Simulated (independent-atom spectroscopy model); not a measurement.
Calculated for a thin film: kinematic factor at the mean atomic weight, Rutherford cross section in the laboratory frame with L'Ecuyer screening, area = atoms × cross section. Energy loss, isotope splitting and nuclear resonances are left out, resolution is ideal, and atoms about as light as the ion give no peak. Conditions: 2 MeV ⁴He ions, scattering angle 170°.

Problem. Which composition gives this spectrum?

| energy (keV) | relative intensity |
| --- | --- |
| 1330 | 2.8 |
| 1848 | 100.0 |

In this model the signal per atom, relative to the largest, is 0.0561 for the peak at 1330, 1.00 for the peak at 1848.

A. KHg₂
B. KHg
C. K₃Hg₁₁
D. KHg₃

Solution. A. Assignments: 1330 K, 1848 Hg. Intensity over signal per atom gives K 2.8/0.0561 ≈ 50, Hg 100.0/1.00 ≈ 100, in the ratio 1 : 2.
